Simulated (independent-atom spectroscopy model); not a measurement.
Electron backscattering and penetration of TbCo₂Si₂

Material: TbCo₂Si₂, density 7.46 g/cm³ (from a cell in the Crystallography Open Database). Simulated by single-scattering Monte Carlo in a thick homogeneous target (6000 tracks per energy, so values carry statistical noise): Dirac partial-wave elastic cross sections of free atoms and continuous slowing down by the Joy-Luo formula, without straggling or secondary electrons. Tracks are followed down to 3 % of the beam energy or 100 eV, whichever is larger.

Beam tilt 0° from the normal.

| beam (keV) | backscatter coefficient | mean exit energy / beam energy | depth holding 99 % of tracks (nm) | median deposition depth (nm) | radius holding 90 % of exits (nm) |
| --- | --- | --- | --- | --- | --- |
| 2 | 0.32 | 0.69 | 38 | 11 | 18 |
| 7 | 0.34 | 0.70 | 230 | 71 | 120 |
| 25 | 0.35 | 0.72 | 1800 | 550 | 950 |

Run: 1.4 s of CPU time on 1 thread of Intel(R) Xeon(R) Processor @ 2.60GHz (shared host), peak memory 0.87 GiB.
